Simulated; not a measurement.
Input:

Input:
```yaml
crystal:
  lattice:
    - [2.0519972755, 1.1847211794, 9.885534804]
    - [-2.0519972755, 1.1847211794, 9.885534804]
    - [0.0, -2.3694423588, 9.885534804]
  atoms:
    - { symbol: Ge, position: [0.401065307, 0.401065307, 0.401065307] }
    - { symbol: Sb, position: [0.6027790205, 0.6027790205, 0.6027790205] }
    - { symbol: Te, position: [0.0026015648, 0.0026015648, 0.0026015648] }
    - { symbol: Te, position: [0.2075954113, 0.2075954113, 0.2075954113] }
    - { symbol: Te, position: [0.7859756964, 0.7859756964, 0.7859756964] }
kpoints:
  mp_grid: { grid: [12, 12, 12] }
basis: { xc_grid: 2 }
hamiltonian:
  xc: pbe
  dispersion: d3bj
  pseudopotentials: { kind: paw }
scf:
  occupations: { method: gaussian, width: 0.05 }
relax:
  f_tol: 0.01
  max_steps: 60
  cell: { stress_tol: 0.008 }
output: { eigenvalues: true }
```

Output (shortened):

```
basis.fft_grid_basis auto: the FFT boxes are laid along the combinations [[1, 0, -1], [0, 1, -1], [0, 0, 1]] of the cell's own vectors, 4.104, 4.104 and 10.166 …
Pseudopotential: Ge, paw, valence charge 14
Pseudopotential: Sb, paw, valence charge 15
Pseudopotential: Te, paw, valence charge 16
Functional definition: PBE
Crystal: 5 atoms, lattice volume = 144.193 Å³
Basis set: ecut = 420 eV, 2799 PW (Γ), FFT grids on a1−a3, a2−a3, a3, exchange–correlation on 60×60×144 points (8 copies of the dense FFT grid, shifted against one another)
Bands: 47, of which v1, the nominal top of the filled ones, is band 39 counted from 1 (38 counted from 0)
Symmetry: 6 space group operations
Space group: R3m (ITA 160), of the structure as read, at distance tolerance 5.2e-5 Å
k-points: 189 of 1728 (time reversal used)
SCF 1 converged in 8 iterations: F = -31721.823510 eV  dr2 = 6.65e-8
relax step   1: F+E_penalty+E_count = -31721.82351012 eV  Δ(F+E_penalty+E_count) = +0.000e0 eV  max|allowed force component| = 4.660e-2 eV/Å  Δτ_max = 0.0000 Å  P = +0.002 GPa  Ω = 144.193 Å³  (8 SCF iters, dr2 threshold 1.00e-7 eV, accepted)
Crystal: 5 atoms, lattice volume = 144.177 Å³
Basis set: ecut = 420 eV, 2781 PW (Γ), FFT grids on a1−a3, a2−a3, a3, exchange–correlation on 60×60×144 points (8 copies of the dense FFT grid, shifted against one another)
SCF 2 converged in 5 iterations: F = -31721.825427 eV  dr2 = 1.51e-7
relax step   2: F+E_penalty+E_count = -31721.82542722 eV  Δ(F+E_penalty+E_count) = -1.917e-3 eV  max|allowed force component| = 3.204e-2 eV/Å  Δτ_max = 0.0090 Å  P = +0.034 GPa  Ω = 144.177 Å³  energy of the carried Pulay correction = +2.925e-6 eV  (5 SCF …
Crystal: 5 atoms, lattice volume = 144.939 Å³
Basis set: ecut = 420 eV, 2811 PW (Γ), FFT grids on a1−a3, a2−a3, a3, exchange–correlation on 60×60×144 points (8 copies of the dense FFT grid, shifted against one another)
SCF 3 converged in 7 iterations: F = -31721.825428 eV  dr2 = 2.67e-8
relax step   3: F+E_penalty+E_count = -31721.82542839 eV  Δ(F+E_penalty+E_count) = -1.170e-6 eV  max|allowed force component| = 4.860e-2 eV/Å  Δτ_max = 0.0322 Å  P = +0.011 GPa  Ω = 144.939 Å³  energy of the carried Pulay correction = -1.331e-4 eV  (7 SCF …
Crystal: 5 atoms, lattice volume = 144.674 Å³
Basis set: ecut = 420 eV, 2787 PW (Γ), FFT grids on a1−a3, a2−a3, a3, exchange–correlation on 60×60×144 points (8 copies of the dense FFT grid, shifted against one another)
SCF 4 converged in 7 iterations: F = -31721.826064 eV  dr2 = 8.90e-9
relax step   4: F+E_penalty+E_count = -31721.82606433 eV  Δ(F+E_penalty+E_count) = -6.359e-4 eV  max|allowed force component| = 8.271e-3 eV/Å  Δτ_max = 0.0147 Å  P = -0.008 GPa  Ω = 144.674 Å³  energy of the carried Pulay correction = -8.575e-5 eV  (7 SCF …
Crystal: 5 atoms, lattice volume = 144.635 Å³
SCF 5 converged in 6 iterations: F = -31721.826080 eV  dr2 = 1.21e-9
relax step   5: F+E_penalty+E_count = -31721.82607964 eV  Δ(F+E_penalty+E_count) = -1.531e-5 eV  max|allowed force component| = 1.289e-3 eV/Å  Δτ_max = 0.0009 Å  P = +0.001 GPa  Ω = 144.635 Å³  energy of the carried Pulay correction = -7.880e-5 eV  (6 SCF …
Crystal: 5 atoms, lattice volume = 144.635 Å³
SCF 6 converged in 8 iterations: F = -31721.826162 eV  dr2 = 8.96e-13
relax step   6: F+E_penalty+E_count = -31721.82616197 eV  Δ(F+E_penalty+E_count) = -8.232e-5 eV  max|allowed force component| = 1.307e-3 eV/Å  Δτ_max = 0.0000 Å  P = +0.000 GPa  Ω = 144.635 Å³  stress off target by 1.21e-3 GPa  SCF on the basis re-selected at …
dispersion: the relaxed geometry stands within reach of a switch of an atom's C6, across which e_disp changes (each atom's share, over what another start of …
SCF converged after 8 iterations
Free energy (F): -31721.826162 eV
Harris-Foulkes:  -31721.826162 eV  (|F-HF|=7.28e-12)
Internal energy: -31721.823854 eV  (E = F + TS)
E sigma→0 (E₀):  -31721.825008 eV
Entropy (-TS):   -0.002308 eV (-0.462 meV/atom)
Fermi energy:    9.623919 eV
--- Per-component energies (eV) ---
  E_band       = -1042.829837
  E_kinetic    = 858.608783
  E_local      = -7545.014414  (includes V_loc(G=0)·N_el)
  E_nonlocal   = -154.132498
  E_hartree    = 4104.642047
  E_xc         = -587.157283
  E_vxc        = -473.426441  (∫ρ·V_xc dr)
  E_paw        = -20577.326016  (= ΣΔE_a)
  E_vpaw       = -1938.149056  (= ΣTr[D̂ρ^β])
  E_aug_tail   = -0.000288  (compensation charges beyond the density's cutoff)
  E_ewald      = -7819.235780
  E_disp       = -2.208405  (pairwise vdW)
  E_smearing   = -0.002308  (= −TS)
  E_closure    = 0.000000  (closes the sum)
  Σ components = -31721.826162   (vs F -31721.826162, Δ=0.00e0)
--- Forces (eV/Å), atoms counted from 1 ---
  atom   1  Ge     0.00000000     0.00000000     0.00023028
  atom   2  Sb     0.00000000     0.00000000    -0.00000762
  atom   3  Te     0.00000000     0.00000000    -0.00130732
  atom   4  Te     0.00000000     0.00000000     0.00047121
  atom   5  Te     0.00000000     0.00000000     0.00061348
  max |Σ_I F_I| component: 4.09e-8 eV/Å
--- Stress (GPa, compression-positive) ---
       -0.000266       0.000000       0.000000
        0.000000      -0.000266       0.000000
        0.000000       0.000000       0.001205
  P = ⅓ Tr σ = 0.0002 GPa (0.002 kbar)
--- Band table (eV; the first three rows and the last of 189) ---
  k-point 0: bands = ["-27.1726", "-27.1620", "-27.1620", "-27.1294", "-27.1294", "-27.1152", "-27.1107", "-27.1107", "-27.1000", "-27.1000", "-27.0670", "-27.0552", "-27.0552", "-27.0204", "-27.0204", "-19.7087", "-19.7012", "-19.7012", "-19.6950", …
  k-point 1: bands = ["-27.1725", "-27.1621", "-27.1620", "-27.1294", "-27.1292", "-27.1151", "-27.1108", "-27.1107", "-27.1000", "-27.0998", "-27.0669", "-27.0553", "-27.0553", "-27.0204", "-27.0202", "-19.7084", "-19.7016", "-19.7013", "-19.6950", …
  k-point 2: bands = ["-27.1723", "-27.1622", "-27.1621", "-27.1293", "-27.1286", "-27.1148", "-27.1111", "-27.1108", "-27.1000", "-27.0992", "-27.0667", "-27.0555", "-27.0553", "-27.0204", "-27.0197", "-19.7077", "-19.7027", "-19.7014", "-19.6951", …
  k-point 188: bands = ["-27.1726", "-27.1620", "-27.1620", "-27.1294", "-27.1294", "-27.1152", "-27.1107", "-27.1107", "-27.1000", "-27.1000", "-27.0670", "-27.0552", "-27.0552", "-27.0204", "-27.0204", "-19.7087", "-19.7012", "-19.7012", "-19.6950", …
--- Relaxed structure (5 steps of the walk, 5 accepted, 1 SCFs on fresh bases) ---
  F+E_penalty+E_count = -31721.82616197 eV   max|allowed force component| = 1.307e-3 eV/Å   (the final SCF, on the basis selected at the relaxed cell)
  cell:  # Å, volume = 144.6346 Å³
    - [2.0435826724095376, 1.1798630060269009, 9.99763119448657]
    - [-2.0435826724095376, 1.1798630060269009, 9.99763119448657]
    - [-2.6482107064710567e-18, -2.3597260120538017, 9.99763119448657]
  atoms:
    - { symbol: Ge, position: [0.400923254158531, 0.400923254158531, 0.400923254158531] }
    - { symbol: Sb, position: [0.6031194534120052, 0.6031194534120052, 0.6031194534120052] }
    - { symbol: Te, position: [0.0023286169243143416, 0.0023286169243143416, 0.0023286169243143416] }
    - { symbol: Te, position: [0.20841155753815083, 0.20841155753815083, 0.20841155753815083] }
    - { symbol: Te, position: [0.7852341179669986, 0.7852341179669986, 0.7852341179669986] }
```

Cost: roughly 8 core-minutes on shared cores.

The first step of the workflow began from a Materials Project structure, measured or hypothetical; the Crystallography Open Database copy checked does not list it. Whether it is the stable phase at ambient conditions was not checked. The PBE+D3(BJ) relaxation kept the symmetry of its start; its stability against distortions is not shown here. Spin–orbit coupling is left out wherever it is not named.

Potentials: the later of the program's two PAW sets.

The program is a plane-wave DFT code.
